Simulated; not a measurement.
This cell of FeS₂ (pyrite type, space group Pa-3) is off equilibrium:

```xyz
12
Lattice="5.2484 0.0000 0.0000 0.0000 5.2484 0.0000 0.0000 0.0000 5.2484" Properties=species:S:1:pos:R:3 pbc="T T T"
Fe     0.0000     0.0000     0.0000
Fe     2.6242     2.6242     0.0000
Fe     0.0000     2.6242     2.6242
Fe     2.6242     0.0000     2.6242
S      2.0143     2.0143     2.0143
S      4.6385     0.6099     3.2341
S      3.2341     4.6385     0.6099
S      0.6099     3.2341     4.6385
S      3.2341     3.2341     3.2341
S      0.6099     4.6385     2.0143
S      2.0143     0.6099     4.6385
S      4.6385     2.0143     0.6099
```

The numbers are results of r2SCAN (plane waves to 500 eV, PAW, scalar-relativistic), not measurements. k mesh 5×5×5 (Γ-centred), Fermi-Dirac smearing 0.05 eV. E stands for the smeared free energy. Stress and pressure are positive under compression. FeS2 is run without spin polarisation. FeS2 was relaxed with its symmetry unable to fall.

Problem. What is the stress tensor (GPa)?

Solution. 
```
   16.7      0.0      0.0
    0.0     16.7      0.0
    0.0      0.0     16.7
```
The pressure, a third of the trace, is 16.7 GPa.

Problem. It is the relaxed cell scaled evenly to V/V₀ = 0.917, atoms relaxed where free. What is its energy relative to the relaxed cell?

Solution. 52.5 meV/atom.

(A scan under strain: stresses follow from slopes of the energy per volume, elastic moduli from its curvatures.)
